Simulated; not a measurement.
**LuTiO3: a bulk modulus from differences**

The structure comes from a proposed guess, relaxed at this level; another structure or a mixture of phases may lie lower.

All numbers below come from DFT PBE, scalar-relativistic, plane waves, PAW. Settings of the last relaxation (10-atom cell): 420 eV, 12×12×4 k points, Gaussian smearing of 0.10 eV, no spin polarisation.

```yaml
crystal:
  lattice:
    - [3.44521, 0.00000, 0.00000]
    - [-1.72261, 2.98364, 0.00000]
    - [0.00000, 0.00000, 12.21602]
  atoms:
    - { symbol: Lu, position: [0.00000, 0.00000, 0.50000] }
    - { symbol: Lu, position: [0.00000, 0.00000, 0.00000] }
    - { symbol: Ti, position: [0.33333, 0.66667, 0.25000] }
    - { symbol: Ti, position: [0.66667, 0.33333, 0.75000] }
    - { symbol: O, position: [0.33333, 0.66667, 0.08509] }
    - { symbol: O, position: [0.33333, 0.66667, 0.41491] }
    - { symbol: O, position: [0.00000, 0.00000, 0.25000] }
    - { symbol: O, position: [0.66667, 0.33333, 0.91491] }
    - { symbol: O, position: [0.66667, 0.33333, 0.58509] }
    - { symbol: O, position: [0.00000, 0.00000, 0.75000] }
```

The cell was set to several volumes, with shape and atoms relaxed at each where symmetry leaves them free. Pressure is positive in compression, and energies count from the lowest row. No row has a gap on its mesh.

```tsv
row	V (Å³/atom)	P (GPa)	ΔE (meV/atom)
1	11.050	29.20	122.9
2	11.427	?	?
3	11.804	12.32	27.4
4	12.180	5.68	6.5
5	12.557	0.00	0.0
6	12.934	-4.85	5.9
7	13.311	-8.99	22.3
8	13.813	-13.59	58.0
```

Question: Find B = −V·ΔP/ΔV from rows 4 and 6 and from rows 1 and 3, and from the two its slope B′ and its value B0 at zero pressure.

Answer: Rows 4 and 6 give −(12.180 + 12.934)/2 × (-4.85 − (5.68))/(12.934 − 12.180) = 175.4 GPa at a mean pressure of 0.42 GPa. Rows 1 and 3 give −(11.050 + 11.804)/2 × (12.32 − (29.20))/(11.804 − 11.050) = 255.8 GPa at a mean pressure of 20.76 GPa. So B′ = (255.8 − 175.4)/(20.76 − (0.42)) = 3.95 and B0 = 175.4 − 3.95 × (0.42) = 173.7 GPa. A third-order Birch–Murnaghan fit to all the energies gives B0 = 174.6 GPa and B′ = 4.2.

Question: Estimate the pressure and energy of row 2.

Answer: From row 5, V0 = 12.557 × (1 + (0.00)/173.7) = 12.557 Å³/atom. Murnaghan's form P = (B0/B′)·[(V0/V)^B′ − 1] gives (173.7/3.95) × [(12.557/11.427)^3.95 − 1] = 19.85 GPa; the computed pressure is 20.09 GPa, so the estimate is off by -0.24 GPa. The work of compression from row 3, with the mean of the two pressures, gives ΔE = 27.4 + (19.85 + 12.32)/2 × (11.804 − 11.427)/160.2 × 1000 = 65.3 meV/atom (1 eV/Å³ = 160.2 GPa); the computed value is 65.3 meV/atom.

In such compounds of Ti a zero gap at this level may well be an artefact, since no Hubbard U is applied. All volumes keep the k mesh of the relaxed cell. A later test with randomly moved atoms came back to the same energy, though modes that don't fit the test's cell weren't probed.

Wall-clock times with 10 atoms in the input, where recorded: PBE fixed-volume relaxation (7 runs), 81 s to 1.7 min each; PBE cell relaxation (2 runs), 66 s to 3 min each. They ran on one thread of Intel Xeon 6975P-C (Granite Rapids). Launch command: `dft run input.yaml --threads 1 --pin off --max-ram 2560MiB --backend cpu --events-out ev --progress --plain --runs-dir out`. This isn't a like-for-like benchmark. The hosts were shared with other jobs. The program was a development build.
